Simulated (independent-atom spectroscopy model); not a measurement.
# X-ray reflectivity of Si₃N₄ / Al₂O₃

Calculated: specular X-ray reflectivity by Parratt recursion with Névot-Croce roughness and Henke factors; no beam divergence or background; θ is the grazing angle of incidence, not 2θ. Photon energy 10000 eV; layers from the top.

| layer | density (g/cm³) | thickness (nm) | roughness of its top (nm) |
| --- | --- | --- | --- |
| Si₃N₄ | 2.71 | 13.4 | 0.86 |
| Al₂O₃ | 3.95 | substrate | 0.57 |

(θ (°), log₁₀ R): (0.100, -0.01), (0.150, -0.01), (0.200, -0.03), (0.250, -1.68), (0.300, -1.44), (0.350, -1.82), (0.400, -2.58), (0.450, -3.44), (0.500, -2.92), (0.550, -2.87), (0.600, -3.16), (0.650, -3.84), (0.700, -4.63), (0.750, -3.96), (0.800, -3.84), (0.850, -4.06), (0.900, -4.68), (0.950, -6.19), (1.000, -4.95), (1.050, -4.71), (1.100, -4.86), (1.150, -5.37), (1.200, -7.05), (1.250, -5.93), (1.300, -5.56), (1.350, -5.63), (1.400, -6.01), (1.450, -6.84), (1.500, -6.78), (1.550, -6.39), (1.600, -6.39), (1.650, -6.66), (1.700, -7.16), (1.750, -7.37), (1.800, -7.18), (1.850, -7.16), (1.900, -7.34), (1.950, -7.66), (2.000, -7.90), (2.050, -7.90)

The reflectivity stays below one half from 0.25° on. Away from its ends the grid shows 7 minima deeper than 0.02 in log₁₀ R, and log₁₀ R is -7.9 at 2.05°.
